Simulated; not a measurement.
# PaTe in the WC-type structure

Level of theory: DFT, PBEsol, scalar-relativistic, collinear spin; plane waves to 420 eV with PAW datasets, Γ-centred 10×10×8 mesh, 0.05 eV Gaussian smearing; PAW files: the program's generated set soft_2.

```yaml
crystal:
  lattice:
    - [3.68668, 0.00000, 0.00000]
    - [-1.84334, 3.19276, 0.00000]
    - [0.00000, 0.00000, 4.51955]
  atoms:
    - { symbol: Pa, position: [0.00000, 0.00000, 0.00000] }
    - { symbol: Te, position: [0.66667, 0.33333, 0.50000] }
```

This is a trial structure: such lanthanide and actinide compounds mostly take the rock-salt structure.

Magnetic state: ferromagnetic, site spin moments Pa 0.53 μB.

The run above is the reference. The same cell was run again with other input settings; several of them aren't fit for production, so the rows show the settings' effect and aren't properties of the material.

| keys changed | outcome | ΔE (meV/atom) | P (GPa) | gap on the mesh (eV) | cell moment (μB) | largest force component (eV/Å) | SCF iterations | rough core-seconds | new warnings |
| --- | --- | --- | --- | --- | --- | --- | --- | --- | --- |
| none (reference) | converged | 0.0 | -0.1 | metal | 0.72 | 0.000 | – | – | – |
| scf.initial_density.chi_scale: 0.1; scf.mixing.algorithm: "anderson"; scf.mixing.beta: 0.05; scf.mixing.ndim: 8 | converged | 0.0 | -0.1 | metal | -0.72 | 0.000 | 37 | 60 | – |
| scf.mixing.preconditioner: "resta" | converged | 0.0 | -0.1 | metal | 0.72 | 0.000 | 14 | 50 | – |

ΔE is the energy with the smearing extrapolated to zero. It is left out where the change alters the Hamiltonian or the spin treatment. The varied runs start from atomic densities (corrected by the program's trained start where that serves), with the default search for lower states unless a row changes it, while the reference went on from a saved state, so a magnet may end in another state whatever the setting.

Question: What happens with these changes: hamiltonian.pseudopotentials: {"kind": "paw", "source": "jth"}; scf.eigensolver.kind: "davidson"?

Answer: outcome refused, SCF iterations 0, rough core-seconds 0.1. Message: inconsistent input (hamiltonian.pseudopotentials.source, hamiltonian.xc, hamiltonian.pseudopotentials.xc_functional): this build's library has no table of `source: jth` for `kind: paw` and the PBEsol files: it has one for `kind: paw` and the PBE files, or for `kind: paw` and the LDA files. Leave `source` out

Of the reference: Spin–orbit coupling, which matters for such heavy elements, is left out. The run wasn't fully tested for a lower electronic state. Site moments are of spin, integrated over atomic spheres. Only parallel moments were tried, so the real magnetic order may be another.

Hardware for the timed runs behind this: 4 threads of Arm Neoverse V1. The hosts were shared, and the program was a development build.
